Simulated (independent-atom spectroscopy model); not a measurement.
## X-ray reflectivity of CdTe / GaN

Simulated: specular X-ray reflectivity by Parratt recursion with Névot-Croce roughness and Henke factors; no beam divergence or background; θ is the grazing angle of incidence, not 2θ. Photon energy 10000 eV; layers from the top.

| layer | density (g/cm³) | thickness (nm) | roughness of its top (nm) |
| --- | --- | --- | --- |
| CdTe | 5.69 | 14.3 | 0.56 |
| GaN | 6.15 | substrate | 0.75 |

| θ (°) | log₁₀ R |
| --- | --- |
| 0.1 | -0.03 |
| 0.15 | -0.05 |
| 0.2 | -0.09 |
| 0.25 | -0.22 |
| 0.3 | -1.03 |
| 0.35 | -1.41 |
| 0.4 | -1.89 |
| 0.45 | -2.17 |
| 0.5 | -2.29 |
| 0.55 | -2.48 |
| 0.6 | -2.77 |
| 0.65 | -3.01 |
| 0.7 | -3.09 |
| 0.75 | -3.18 |
| 0.8 | -3.37 |
| 0.85 | -3.60 |
| 0.9 | -3.75 |
| 0.95 | -3.81 |
| 1 | -3.90 |
| 1.05 | -4.08 |
| 1.1 | -4.27 |
| 1.15 | -4.39 |
| 1.2 | -4.45 |
| 1.25 | -4.55 |
| 1.3 | -4.72 |
| 1.35 | -4.89 |
| 1.4 | -4.99 |
| 1.45 | -5.07 |
| 1.5 | -5.18 |
| 1.55 | -5.34 |
| 1.6 | -5.49 |
| 1.65 | -5.60 |
| 1.7 | -5.69 |
| 1.75 | -5.81 |
| 1.8 | -5.96 |
| 1.85 | -6.11 |
| 1.9 | -6.22 |
| 1.95 | -6.32 |
| 2 | -6.45 |
| 2.05 | -6.60 |
| 2.1 | -6.74 |
| 2.15 | -6.86 |
| 2.2 | -6.98 |
| 2.25 | -7.11 |
| 2.3 | -7.26 |
| 2.35 | -7.41 |
| 2.4 | -7.54 |
| 2.45 | -7.66 |
| 2.5 | -7.81 |
| 2.55 | -7.96 |
| 2.6 | -8.11 |
| 2.65 | -8.24 |
| 2.7 | -8.39 |
| 2.75 | -8.53 |
| 2.8 | -8.69 |
| 2.85 | -8.84 |
| 2.9 | -8.99 |

The reflectivity stays below one half from 0.3° on. Away from its ends the grid shows no minima deeper than 0.02 in log₁₀ R, and log₁₀ R is -9.0 at 2.9°.
